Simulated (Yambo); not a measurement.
Yambo run on a free-standing SnF₄ monolayer (symmetry P4/mmm, slab cell 16.8 Å high). The wavefunctions are norm-conserving PBE (stringent potentials; Quantum ESPRESSO, 102 Ry, scalar-relativistic) ones on a 4×4×1 mesh (25 occupied bands); a = b = 4.1191 Å, c = 16.8000 Å, α = β = γ = 90.00°.

Yambo input:

```
rim_cut
gw0
dyson
el_el_corr
HF_and_locXC
ppa
em1d
rim_w
RandQpts= 1000000
RandGvec= 2 Ry
CUTGeo= "slab z"
EXXRLvcs= 102 Ry
VXCRLvcs= 408 Ry
Chimod= "HARTREE"
% BndsRnXp
 5 | 107 |
%
NGsBlkXp= 8 Ry
% LongDrXp
 1.0 | 1.0 | 0.0 |
%
RandGvecW= 618 mRy
PPAPntXp= 27.2114 eV
% GbndRnge
 1 | 107 |
%
GTermKind= "BG"
DysSolver= "n"
ExtendOut
% QPkrange
 1 | 1 | 25 | 26 |
 6 | 6 | 25 | 25 |
%
```

k points by index: 1 = Γ, 6 = M.

Table of the .qp output:

```
#    K-point    Band    Eo [eV]    E [eV]    E-Eo [eV]    Vxc [eV]    Vnlxc [eV]    Sc|Eo [eV]    Sc|E [eV]    dSc/dw|Eo [eV]    Re(Z)    Im(Z)
#
    1    25    -0.180068    -2.827167    -2.647099    -22.02634    -30.01606    4.672429    5.342620    -6.888783    0.797981    -0.001541
    1    26    4.182508    6.919565    2.737058    -18.11716    -13.90212    -1.071096    -1.477986    -4.045162    0.870581    -0.896951E-3
    6    25    0.000000    -2.599184    -2.599184    -22.50328    -30.43075    4.680196    5.328282    -6.784381    0.800432    -0.001516
```
(The two width columns are left out.) Convergence of these settings isn't established.

Spin-orbit coupling is not included.

Geometry relaxed with PBEsol.

This is a model layer cut from the bulk structure; whether it is stable on its own was not checked.
